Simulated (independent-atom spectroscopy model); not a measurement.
Calculated for a thin film: kinematic factor at the mean atomic weight, Rutherford cross section in the laboratory frame with L'Ecuyer screening, area = atoms × cross section. Energy loss, isotope splitting and nuclear resonances are left out, resolution is ideal, and atoms about as light as the ion give no peak. Conditions: 2 MeV ⁴He ions, scattering angle 160°.

Question: Which composition gives this spectrum?

```csv
energy (keV),relative intensity
1514,8.6
1760,100.0
1790,10.8
```

In this model the signal per atom, relative to the largest, is 0.201 for the peak at 1514, 0.774 for the peak at 1760, 1.00 for the peak at 1790.

A. CeFeSb₂
B. CeFe₄Sb₁₂
C. Ce₂Fe₃Sb₁₄
D. Ce₂Fe₂Sb₁₃

Answer: B. Assignments: 1514 Fe, 1760 Sb, 1790 Ce. Intensity over signal per atom gives Fe 8.6/0.201 ≈ 43, Sb 100.0/0.774 ≈ 130, Ce 10.8/1.00 ≈ 11, in the ratio 4 : 12 : 1.
